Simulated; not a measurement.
# How far is this Ta₂F from the hull?

Theory: DFT PBE, scalar-relativistic, plane waves, PAW. All cells share a 420 eV cutoff and Γ-centred k meshes spaced at most about 0.3 Å⁻¹ (about 0.25 or finer for metals, 2π included). No spin polarisation.

Formation energies are uncorrected and refer to the elements' standard structures at the same level (F₂ as a molecule).

These are static total energies at zero pressure. Weakly bound directions are ill-defined at this level, which has no dispersion term (TaF5 C2/m). These runs have no spin–orbit coupling, which can matter for Ta. In Ta2F C2/m an odd number of electrons in the primitive cell allows no gap without spin; a larger cell or a magnetic state could open one. A magnetic state wasn't ruled out in cells without spin, among them Ta2F C2/m.

The competitors are the elements and 2 reference phases of this chemical system (from databases or known types: TaF3, TaF5), relaxed at the same level; other known phases may be missing.

The candidate was reached from: TeSe2 type (C2), changed on relaxing.

```
Ta F
1.0
     3.01950   -1.39607    0.00000
     3.01950    1.39607    0.00000
    -1.62112    0.00000    5.91587
Ta F
2 1
Cartesian
  2.2289 0.0000 4.9079
  2.1890 0.0000 1.0079
  -0.8106 0.0000 2.9579
```

The lowest competing mixture at this composition:

```tsv
phase	space group	source	share of atoms	ΔE_f (eV/atom)
Ta	-	element	0.6000	-0.0011
TaF5	C2/m (No. 12)	Materials Project	0.4000	-3.235
```

The lowest database cell of Ta (-0.0011) lies slightly below the reference, hence the non-zero entry.

Question: What are the hull's energy here, the candidate's formation energy and its margin?

Answer: The hull lies at -1.295 eV/atom, the weighted sum of the last column. The candidate has -0.562 eV/atom, which is 0.73 eV/atom above it. The candidate matches no cell in the subsets of the Crystallography Open Database and the Materials Project at hand. The margin is far too high for a likely synthesis.
